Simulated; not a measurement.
Notes on AlAu4C3

```
Au Al C
1.0
     1.60303    2.76711   -0.02009
    -1.59258    2.76108   -0.02041
     0.00245   -0.18115   24.33073
Au Al C
8 2 6
Cartesian
  -0.0708 1.6711 1.1719
  -0.1522 3.9764 13.0981
  0.2784 1.8343 10.6797
  -0.2357 3.5559 23.0690
  -0.0322 0.0623 3.5865
  0.0494 5.2791 16.0335
  -1.4981 2.7068 8.2960
  -1.2834 2.6867 20.2604
  -0.2266 1.8177 6.0701
  -0.0843 3.3679 18.3373
  0.0585 3.4743 2.6453
  0.0676 1.8521 14.8294
  -0.0560 3.7051 9.4127
  0.0800 1.8933 21.7105
  0.0662 -0.0248 24.3062
  1.4248 2.8639 12.1553
```

Method: r2SCAN, no spin polarisation; PAW, plane waves to 500 eV, 6×6×1 (shifted by 0.5, 0.5, 0 steps) mesh, fermi-dirac occupations (width 0.1 eV), atoms fixed.

(1) What happens at the Fermi level?

(2) Is the cell too large or too small?

(3) What do density and ELF say about some of the short contacts?

(4) Is it stable against the elements?

(5) Which atom feels the largest force, and which way?

Origin: a known structure type with other elements, at an estimated volume, so it need not be a known compound. Caveats: the k mesh is coarse if the cell is a metal; atoms or cell far from equilibrium.

## Answers

(1) It is a metal, with about 7.2 states/eV a cell as the mean within 0.25 eV of the Fermi level, mostly C p (44 %) and Au d (24 %).

(2) The pressure is 21.4 GPa (compression positive), so with the atoms held at these fractions the cell would first expand; the forces are large, so a full relaxation may end otherwise. The principal stresses 19.0, 21.8, 23.5 GPa differ, so its shape would change too.

(3) Au–C at 1.88 Å: least valence density 1.27 e/Å³ and ELF 0.56 there. These are pseudo-fields; inside the PAW spheres they differ from the all-electron ones.

(4) 1.85 eV an atom against the elements' usual phases (free molecules for gases, crystals otherwise, with no correction for O₂ or N₂), so at this geometry it isn't bound against them. Relaxing would lower it.

(5) The largest is on Au5: 5.07 eV/Å, components (1.39, -1.78, 4.55). It makes 141° with the line to a nearest neighbour, C11 at 1.88 Å, pointing away from it.

The run behind this (16 atoms in its input) took 4.6 min on one thread (processor not recorded). The program was a development build.
